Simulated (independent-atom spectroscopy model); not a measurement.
# X-ray reflectivity of Ta / TiSi₂ / AlAs / Si

Calculated: specular X-ray reflectivity by Parratt recursion with Névot-Croce roughness and Henke factors; no beam divergence or background; θ is the grazing angle of incidence, not 2θ. Photon energy 6930.3 eV; layers from the top.

| layer | density (g/cm³) | thickness (nm) | roughness of its top (nm) |
| --- | --- | --- | --- |
| Ta | 16.57 | 4.78 | 0.97 |
| TiSi₂ | 3.56 | 7.77 | 0.47 |
| AlAs | 3.36 | 30.9 | 0.57 |
| Si | 2.33 | substrate | 0.22 |

(θ (°), log₁₀ R): (0.080, -0.01), (0.110, -0.02), (0.140, -0.03), (0.170, -0.03), (0.200, -0.04), (0.230, -0.05), (0.260, -0.06), (0.290, -0.07), (0.320, -0.11), (0.350, -0.12), (0.380, -0.17), (0.410, -0.20), (0.440, -0.24), (0.470, -0.30), (0.500, -0.34), (0.530, -0.40), (0.560, -0.47), (0.590, -0.53), (0.620, -0.58), (0.650, -0.67), (0.680, -0.76), (0.710, -0.82), (0.740, -0.91), (0.770, -1.03), (0.800, -1.15), (0.830, -1.24), (0.860, -1.37), (0.890, -1.54), (0.920, -1.68), (0.950, -1.80), (0.980, -1.97), (1.010, -2.20), (1.040, -2.38), (1.070, -2.52), (1.100, -2.76), (1.130, -3.14), (1.160, -3.45), (1.190, -3.61), (1.220, -3.72), (1.250, -3.73), (1.280, -3.72), (1.310, -3.59), (1.340, -3.34), (1.370, -3.20), (1.400, -3.21), (1.430, -3.25), (1.460, -3.18), (1.490, -3.12), (1.520, -3.17), (1.550, -3.26)

The reflectivity stays below one half from 0.47° on. Away from its ends the grid shows 2 minima deeper than 0.02 in log₁₀ R, and log₁₀ R is -3.3 at 1.55°. Above the critical angle this step would barely resolve the fastest fringes.
